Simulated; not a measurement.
Be2C:
```cif
data_CBe2
_chemical_formula_sum 'Be2 C1'
_space_group_name_H-M_alt 'P 1'
_space_group_IT_number 1
_cell_length_a 3.04433
_cell_length_b 3.04433
_cell_length_c 3.04433
_cell_angle_alpha 60.000
_cell_angle_beta 60.000
_cell_angle_gamma 60.000
loop_
_space_group_symop_operation_xyz
  'x, y, z'
loop_
_atom_site_label
_atom_site_type_symbol
_atom_site_fract_x
_atom_site_fract_y
_atom_site_fract_z
_atom_site_occupancy
Be1 Be 0.75000 0.75000 0.75000 1
Be2 Be 0.25000 0.25000 0.25000 1
C1 C 0.00000 0.00000 0.00000 1
```

This is the HSE06-relaxed structure.

Task: All from plane-wave PAW HSE06, unless another level is named. Predict the band gap.

Result: 1.92 eV (indirect).

Task: Predict the smallest direct gap on the standard path.

Result: 5.17 eV.

Task: Predict the valence-band maximum.

Result: at Γ.

Space group Fm-3m (fluorite or antifluorite type). The cell was relaxed with HSE06 under the symmetry of its start. The hybrid was solved on a coarse mesh, the path and, where they were found, the r²SCAN edge points; its band edges are the extreme levels among these.

Potentials: the earlier of the program's two PAW sets.
